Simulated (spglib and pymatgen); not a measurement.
TiBr₂ structure problem

```
CELL_PARAMETERS angstrom
      3.88138     0.00000     0.00000
     -1.94069     3.36137     0.00000
      0.00000     0.00000     6.42353
ATOMIC_POSITIONS crystal
  Ti 0.00000 0.00000 0.00000
  Br 0.33333 0.66667 0.23488
  Br 0.66667 0.33333 0.76512
```

Q: Compute the reciprocal basis b1, b2, b3 (a_i·b_j = 2π δ_ij).

A: rows in 1/Å:
```
1.6188  0.9346  0.0000
0.0000  1.8692  0.0000
0.0000  0.0000  0.9782
```

Zone volume 2.960 Å⁻³.

Q: Reduce the Γ-centred 12×12×6 Monkhorst–Pack mesh by symmetry and time reversal: how many points are left?

A: 100 of 864.

The structure is the DFT-relaxed one (GGA, GGA+U or r2SCAN) of Materials Project entry mp-27785. Analysis: spglib and pymatgen, 0.01 Å.
